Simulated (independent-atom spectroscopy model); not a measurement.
Calculated with the Sherman equation for a thick sample under monochromatic light: primary fluorescence only, ideal detector. Only a fixed set of main lines is modelled (Kα, Kβ; from Sc Lℓ, Lη, Lα, Lβ1-4,6,15, Lγ1-3; from Gd Mα and Mβ, which are rough), and Siegbahn partners within 80 eV are merged at their weighted mean. Lines under 1 keV or 0.3 % are left out. Conditions: 40 keV photons, incidence 30°, take-off 60° from the surface.

Q: Every element of the compound shows at least one peak. Which elements are present, and in what ratio?

| energy (keV) | relative intensity |
| --- | --- |
| 1.645 | 1.9 |
| 1.699 | 0.38 |
| 6.960 | 3.4 |
| 7.893 | 100.0 |
| 8.139 | 1.9 |
| 8.905 | 26.2 |
| 9.023 | 1.5 |
| 9.023 | 90.2 |
| 9.163 | 36.0 |
| 9.346 | 25.3 |
| 9.876 | 56.9 |
| 10.516 | 10.5 |
| 10.866 | 8.1 |
| 10.980 | 8.0 |

A: Hf₂Ge. Assignments: 1.645 Hf Mα1,2, 1.699 Hf Mβ, 6.960 Hf Lℓ, 7.893 Hf Lα1,2, 8.139 Hf Lη, 8.905 Hf Lβ4, 9.023 Hf Lβ6, 9.023 Hf Lβ1, 9.163 Hf Lβ3, 9.346 Hf Lβ2,15, 9.876 Ge Kα1,2, 10.516 Hf Lγ1, 10.866 Hf Lγ2,3, 10.980 Ge Kβ1,3. In a thick sample the intensity ratios also depend on absorption in the matrix, so the composition follows only by matching a full calculation.
